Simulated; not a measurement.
Sn (diamond), relaxed and computed with several functionals (plane waves, PAW).

```tsv
functional	a (Å)
r²SCAN+D4	6.543
PBE	6.656
PBE+D3(BJ)	6.573
PBEsol	6.541
LDA	6.474
r²SCAN	6.566
```

Not the usual ambient phase: Sn, diamond. All cells were relaxed under the symmetry of their starts (and spin orders); stability against distortions was not tested throughout. Spin–orbit coupling is left out wherever it is not named.

Potentials: the later of the program's two PAW sets.

The program is a plane-wave DFT code.
